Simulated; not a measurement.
## AlIr: reading a single point

```
Ir Al
1.0
     2.97977    0.00000    0.00000
     0.00000    2.97977    0.00000
     0.00000    0.00000    2.97977
Ir Al
1 1
Direct
  0.50000 0.50000 0.50000
  0.00000 0.00000 0.00000
```

The numbers come from plane-wave PAW DFT: r2SCAN, with U_eff = 2.31 eV on Ir d (all-electron-ortho-atomic projectors), no spin polarisation, 500 eV, 11×11×11 Γ-centred k points, fermi-dirac occupations (width 0.1 eV). Nothing was relaxed.

Charges: Bader charges in e: Al +2.32, Ir -2.32. In the mean Al gives up most and Ir takes most.
Stress: The pressure is 2.2 GPa (compression positive), so with the atoms held at these fractions the cell would first expand.
At the Fermi level: It is a metal, with about 0.22 states/eV a cell as the mean within 0.25 eV of the Fermi level, mostly Ir d (67 %) and Al p (20 %).
Forces: The forces vanish by the symmetry of the sites.

Origin: a known structure type with other elements, at an estimated volume, so it need not be a known compound. Caveats: a Hubbard term without moments, so a magnetic state may lie lower.

Timing: the run behind this (2 atoms in its input) took 23 s of wall time on one thread of Arm Neoverse V2, with a peak memory of 0.39 GiB. The command was `dft run input.yaml --threads 1 --pin off --max-ram 2560MiB --backend cpu --events-out ev --progress --plain --runs-dir out`. The host was shared with other jobs. The program was a development build.
